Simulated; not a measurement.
## Calculated with an electronic-structure code: Ag, relaxation

The command:

```bash
dft run input.yaml --threads 2 --pin off --max-ram 3584MiB --backend cpu --events-out ev --progress --plain --runs-dir out
```

The input file (plane waves):

```yaml
crystal:
  lattice:
    - [4.69149987, 0.73642041, 2.02740094]
    - [-1.63101105, 0.97969279, 2.07480113]
    - [0.05495667, -1.72001863, 2.01020152]
  atoms:
    - { symbol: Ag, position: [0.960902, 0.912741, 0.071295] }
    - { symbol: Ag, position: [0.523291, 0.519445, 0.992996] }
kpoints:
  mp_grid: { grid: [4, 7, 7], shift: [0.0, 0.0, 0.0] }
magnetization:
  spin_polarized: false
scf:
  occupations: { method: fermi_dirac }
  lower_state_search: "off"
hamiltonian:
  pseudopotentials: { kind: paw }
  xc: r2scan
basis:
  ecutwfc: 500
  fft_grid_basis: typed
relax:
  max_steps: 40
output:
  forces: true
  stress: true
  eigenvalues: true
  bader: true
  populations: true
  elf: true
  write_potential: true
  volumetric_format: npy
  dos:
    e_range: [-12, 8]
    de: 0.05
    projected: { site_lists: { Ag: [Ag] } }
  write_density: true
checkpoint:
  read: saved_state
```

Origin of the cell: a known structure type with other elements, at an estimated volume, so it need not be a known compound.

The smearing width isn't typed, so it takes its default of 0.1 eV.

The saved state is a converged single point of the same cell.

Steps:

```
step  ΔF (meV/atom)  max force component (eV/Å)  SCF iterations  step was
   1            0.0                       2.112               6  accepted
   2         -230.3                       0.049               8  accepted
   3         -230.3                       0.049               4  accepted
   4         -230.7                       0.022               9  accepted
   5         -232.2                       0.018              10  accepted
   6         -232.4                       0.007              10  accepted
```

Before:

Space group P-1 (No. 2); the run's cell has a = 5.164 Å, b = 2.815 Å, c = 2.646 Å, α = 71.24°, β = 77.03°, γ = 100.80°. Shortest distances: Ag–Ag 2.41 Å.

After:

Space group P-1 (No. 2); the run's cell has a = 5.164 Å, b = 2.815 Å, c = 2.646 Å, α = 71.24°, β = 77.03°, γ = 100.80°. Shortest distances: Ag–Ag 2.65 Å.

```
CELL_PARAMETERS angstrom
4.69150 0.73642 2.02740
-1.63101 0.97969 2.07480
0.05496 -1.72002 2.01020
ATOMIC_POSITIONS crystal
Ag 0.99818 0.89614 0.06450
Ag 0.48602 0.53605 0.99979
```

* Free energy lowered by: 232.4 meV/atom
* Final pressure: 7.41 GPa
* Relaxation steps listed: 6
* Gap on the mesh: none (metal)

Caveats: the SCF threshold is looser than advised for a stress; the k mesh is coarse if the cell is a metal; the relaxation held the start's symmetry, so the end may be a saddle point.

Time: 35 s on 2 threads of AMD EPYC 7R13 Processor (Zen 3), with other jobs on the host, peak memory 0.57 GiB, from a saved density.
